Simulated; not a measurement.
Input:

CaP:
```cif
data_Ca6P6
_chemical_formula_sum 'Ca6 P6'
_space_group_name_H-M_alt 'P-62m'
_space_group_IT_number 189
_space_group_name_Hall 'P -6 -2'
_cell_length_a 7.63649
_cell_length_b 7.63649
_cell_length_c 5.72400
_cell_angle_alpha 90.000
_cell_angle_beta 90.000
_cell_angle_gamma 120.000
loop_
_atom_site_label
_atom_site_type_symbol
_atom_site_symmetry_multiplicity
_atom_site_Wyckoff_symbol
_atom_site_fract_x
_atom_site_fract_y
_atom_site_fract_z
_atom_site_occupancy
Ca1 Ca 3 g 0.35719 0.35719 0.50000 1
Ca2 Ca 3 f 0.00000 0.30834 0.00000 1
P1 P 4 h 0.33333 0.66667 0.20077 1
P2 P 2 e 0.00000 0.00000 0.30415 1
```

This is the r²SCAN-relaxed structure.

All from DFT-r²SCAN with PAW potentials, unless another level is named. Predict the Bader charges.

Ca +1.41 to +1.44, P -1.42 e.

The first step of the workflow began from a Materials Project structure, measured or hypothetical; the Crystallography Open Database copy checked does not list it. Its standing as an ambient phase is unchecked. The r²SCAN relaxation kept the symmetry of its start; its stability against distortions is not shown here.

Potentials: the later of the program's two PAW sets.
